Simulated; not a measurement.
MgSe:
```xyz
4
Lattice="4.1718 0.0000 0.0000 -2.0859 3.6129 0.0000 0.0000 0.0000 6.7147" Properties=species:S:1:pos:R:3 pbc="T T T"
Mg     2.0859     1.2043     3.3424
Mg     0.0000     2.4086     6.6997
Se     2.0859     1.2043     5.8903
Se     0.0000     2.4086     2.5330
```

Relaxed with LDA. Special points in fractions of this cell's reciprocal vectors: Γ (0.000, 0.000, 0.000); M (0.500, 0.000, 0.000); K (0.333, 0.333, 0.000); A (0.000, 0.000, 0.500); L (0.500, 0.000, 0.500); H (0.333, 0.333, 0.500).

Question: List the band energies nearest the valence-band maximum at these points for LDA (plane waves, PAW).

Answer: In eV from the valence-band maximum; about four levels below and three above (degenerate sets whole), none deeper than 8.9 eV; points with the same levels are listed once.

```tsv
k	below	above
Γ	-0.55 -0.55 -0.09 -0.09 0.00	2.55 3.80 6.72 6.72
M	-2.05 -1.31 -1.04 -0.47	3.99 4.55 5.07
K	-2.54 -2.54 -1.47 -1.47 -1.46	4.17 6.70 6.90 6.90
A	-0.33 -0.33 -0.33 -0.33	4.10 4.10 6.92 6.92 6.92 6.92
L	-0.93 -0.93 -0.90 -0.90	3.90 3.90 5.49 5.49
H	-2.13 -2.13 -0.59 -0.59	4.93 4.93 5.86 5.86
```

Space group P6_3mc (wurtzite). The workflow started from a Materials Project entry (that database holds measured and hypothetical structures alike); the Crystallography Open Database copy checked does not list it. COD files the formula under space group No. 225, so this cell is another polymorph or a model. Its standing as an ambient phase is unchecked. The cell was relaxed with LDA under the symmetry of its start; its stability against distortions is not shown here. Scalar-relativistic: spin–orbit coupling is off unless named, which matters more the heavier the elements.

Potentials: the later of the program's two PAW sets.
